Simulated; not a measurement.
TaGe$_{2}$N$_{4}$:
```xyz
7
Lattice="3.0780 0.0000 0.0000 -1.5390 2.6657 0.0000 0.0000 0.0000 41.0000" Properties=species:S:1:pos:R:3 pbc="T T F"
N      0.0000     1.7771    16.8058
Ge     1.5390     0.8886    17.4012
N      1.5390     0.8886    19.2824
Ta     0.0000     0.0000    20.5000
N      1.5390     0.8886    21.7176
Ge     1.5390     0.8886    23.5988
N      0.0000     1.7771    24.1942
```
The run is spin-polarised; directions of the spins, atom by atom: 0 0 0 ↓ 0 0 0.
Free-standing layer in the xy plane with vacuum along z and no interaction between images.

Relaxed with PBE. Special points in fractions of this cell's reciprocal vectors: Γ (0.000, 0.000, 0.000); M (0.500, 0.000, 0.000); K (0.333, 0.333, 0.000).

Task: List the band energies nearest the Fermi level at these points for PBE in a plane-wave PAW code.

Result: In eV from the Fermi level; about four levels below and three above (degenerate sets whole), none deeper than 8.9 eV; points with the same levels are listed once.

```csv
k,below,above
Γ ↑,-2.81 -2.81 -2.18 -2.18 -1.64,0.64 1.81 2.44
M ↑,-2.49 -1.97 -1.67 -0.10,2.54 2.96 4.44
K ↑,-3.82 -2.54 -2.24 -2.02,0.66 2.62 4.52
Γ ↓,-2.81 -2.81 -2.20 -2.20 -1.65,0.57 1.80 2.33
M ↓,-2.51 -1.99 -1.68 -0.27,2.53 2.94 4.36
K ↓,-3.83 -2.56 -2.25 -2.05,0.49 2.45 4.48
```

Space group P-6m2 (MA2Z4 (prismatic core, outer Z over the empty site)-type). The layer was typed in or built on a layer type; whether it exists free-standing was not checked. The cell was relaxed with PBE under the symmetry of its start; its stability against distortions is not shown here. Magnetic state: ferromagnetic, the only order run, not a proven ground state. The cell computed holds one magnetic atom, so no antiferromagnetic order was within reach. No Hubbard U is applied. The small moment still depends on the k-mesh (0.28 μB per cell on 18×18, 0.21 on the 24×24 used here), so the splittings between ↑ and ↓ levels are rough. Scalar-relativistic: spin–orbit coupling is off unless named, which matters more the heavier the elements.

Potentials: the later of the program's two PAW sets.
